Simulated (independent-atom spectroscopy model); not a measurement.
X-ray reflectivity of NiO / SiO₂

Simulated: specular X-ray reflectivity by Parratt recursion with Névot-Croce roughness and Henke factors; no beam divergence or background; θ is the grazing angle of incidence, not 2θ. Photon energy 8047.8 eV; layers from the top.

```
layer  density (g/cm³)  thickness (nm)  roughness of its top (nm)
  NiO             6.38            1.93                       0.64
 SiO₂              2.2       substrate                       0.35
```

```csv
θ (°),log₁₀ R
0.1,-0.01
0.15,-0.01
0.2,-0.03
0.25,-0.71
0.3,-1.07
0.35,-1.30
0.4,-1.49
0.45,-1.65
0.5,-1.79
0.55,-1.91
0.6,-2.03
0.65,-2.14
0.7,-2.25
0.75,-2.35
0.8,-2.46
0.85,-2.56
0.9,-2.66
0.95,-2.76
1,-2.85
1.05,-2.96
1.1,-3.06
1.15,-3.16
1.2,-3.26
1.25,-3.37
1.3,-3.48
1.35,-3.59
1.4,-3.70
1.45,-3.82
1.5,-3.94
1.55,-4.06
1.6,-4.19
1.65,-4.32
1.7,-4.45
1.75,-4.59
1.8,-4.73
1.85,-4.88
1.9,-5.03
1.95,-5.17
2,-5.32
2.05,-5.45
2.1,-5.58
2.15,-5.68
2.2,-5.76
2.25,-5.83
2.3,-5.87
2.35,-5.90
2.4,-5.92
2.45,-5.94
2.5,-5.95
2.55,-5.97
2.6,-6.00
2.65,-6.02
2.7,-6.05
2.75,-6.09
2.8,-6.12
2.85,-6.17
2.9,-6.21
2.95,-6.26
3,-6.31
3.05,-6.36
```

The reflectivity stays below one half from 0.25° on. Away from its ends the grid shows no minima deeper than 0.02 in log₁₀ R, and log₁₀ R is -6.4 at 3.05°.
